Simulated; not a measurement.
## FeCo: from a starting cell to a relaxed one

The start is a relaxed FeCo cell deformed by the Cartesian strain tensor (xx, yy, zz, yz, xz, xy) = (-0.057, -0.100, -0.019, -0.041, -0.079, 0.013). The structure is fully relaxed (lattice and positions, P = 0) with PBEsol (plane waves to 420 eV, PAW, scalar-relativistic). The first steps use a coarse 12×13×12 k-mesh.

The start:
```
FeCo
1.0
    2.64052     0.03780    -0.21981
    0.03780     2.52012    -0.11481
   -0.21981    -0.11481     2.74693
Fe Co
1 1
Cartesian
  0.00000   0.00000   0.00000
  1.22926   1.22156   1.20616
```
Spin-polarised start, with parallel moments on Fe, Co.

Question: How large is the pressure on the unrelaxed cell, and of which sign?

Answer: +70.6 GPa (positive: the cell is compressed).

Question: By how much does the energy per atom fall from start to end?

Answer: 0.59 eV/atom.

Question: How does the volume change?

Answer: +21.2 %, from 9.06 to 10.98 Å³/atom.

Question: Is the parent structure recovered?

Answer: It relaxes back to the parent, Pm-3m (No. 221).

Question: How do the shortest distances between atoms change?

Answer: The closest pairs of elements (up to four, under 3.6 Å), start → end: Co–Fe 2.11 → 2.42 Å; Co–Co 2.52 → 2.80 Å; Fe–Fe 2.52 → 2.80 Å.

Question: Is the relaxed structure metallic? Give its gap.

Answer: No gap (metallic).

Final values are on a 17×17×17 k-mesh of the relaxed cell. Spin state reached: ferromagnetic (net 2.22 μB/atom), from parallel starting moments; other spin orders were not run from this start.

The run could not lose the symmetry of its start.

All atoms sit on sites fixed by symmetry, so only the cell could relax.
